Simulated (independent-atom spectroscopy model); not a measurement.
Calculated: angle-resolved photoelectron peak ratio of a uniform film on a substrate, with effective attenuation lengths from TPP-2M inelastic mean free paths (nominal band gaps) corrected for elastic scattering by the single-scattering albedo, Dirac-Hartree-Slater cross sections, magic-angle geometry in the dipole approximation. Angles are from the surface normal. Film C (1.97 g/cm³) on Si (2.33 g/cm³), photon energy 9251.7 eV, peaks C 1s (film) and Si 1s (substrate).

Attenuation lengths: 16.1 nm for the film peak in the film, 13.6 nm for the substrate peak in the film and 12.1 nm in the substrate.

Q: The model is R = R∞·[1 − exp(−d/(L_f cos θ))]/exp(−d/(L_s cos θ)), with L_f and L_s the lengths of the film and substrate peaks in the film, and R∞ = 0.07325 the ratio of the two bulk signals. How thick is the film?

```tsv
emission angle (°)	film/substrate ratio
0	0.133
10	0.137
20	0.149
30	0.172
40	0.217
45	0.254
50	0.310
55	0.400
```

A: d = 15 nm. At normal emission 1 − exp(−d/L_f) = 0.607 and exp(−d/L_s) = 0.333, which gives R ≈ 0.133.
